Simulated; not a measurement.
An input:

Input:
```yaml
crystal:
  lattice:
    - [8.803389639, 0.0, 0.0]
    - [-4.4016948195, 7.6239590668, 0.0]
    - [0.0, 0.0, 6.4435131566]
  atoms:
    - { symbol: Lu, position: [0.7641017913, 0.7641017913, 0.75] }
    - { symbol: Lu, position: [0.2358982087, 0.2358982087, 0.25] }
    - { symbol: Lu, position: [0.0, 0.7641017913, 0.25] }
    - { symbol: Lu, position: [0.0, 0.2358982087, 0.75] }
    - { symbol: Lu, position: [0.2358982087, 0.0, 0.75] }
    - { symbol: Lu, position: [0.7641017913, 0.0, 0.25] }
    - { symbol: Lu, position: [0.6666666667, 0.3333333333, 0.0] }
    - { symbol: Lu, position: [0.3333333333, 0.6666666667, 0.0] }
    - { symbol: Lu, position: [0.3333333333, 0.6666666667, 0.5] }
    - { symbol: Lu, position: [0.6666666667, 0.3333333333, 0.5] }
    - { symbol: Pb, position: [0.394123421, 0.394123421, 0.75] }
    - { symbol: Pb, position: [0.605876579, 0.605876579, 0.25] }
    - { symbol: Pb, position: [0.0, 0.394123421, 0.25] }
    - { symbol: Pb, position: [0.0, 0.605876579, 0.75] }
    - { symbol: Pb, position: [0.605876579, 0.0, 0.75] }
    - { symbol: Pb, position: [0.394123421, 0.0, 0.25] }
kpoints:
  mp_grid: { grid: [6, 6, 7] }
hamiltonian:
  xc: r2scan
  pseudopotentials: { kind: paw }
scf:
  occupations: { method: gaussian, width: 0.1 }
relax:
  f_tol: 0.01
  max_steps: 60
  cell: { stress_tol: 0.008 }
output: { eigenvalues: true }
```

Problem. How many symmetry operations and irreducible k-points will the run report?

Solution. 24 operations, 28 of 252 k-points.

Problem. With a cutoff of 500 eV, how many plane waves at Γ?

Solution. 10949.

It took about 21 core-minutes (a rough figure) on shared server cores.

Space group P6_3/mcm. The first step of the workflow began from a Materials Project structure, measured or hypothetical; the Crystallography Open Database copy checked does not list it. Its standing as an ambient phase is unchecked. The cell was relaxed with r²SCAN under the symmetry of its start; whether a distortion lowers the energy is not shown. Scalar-relativistic: spin–orbit coupling is off unless named, which matters more the heavier the elements.

Potentials: the later of the program's two PAW sets.

The program is a plane-wave DFT code.
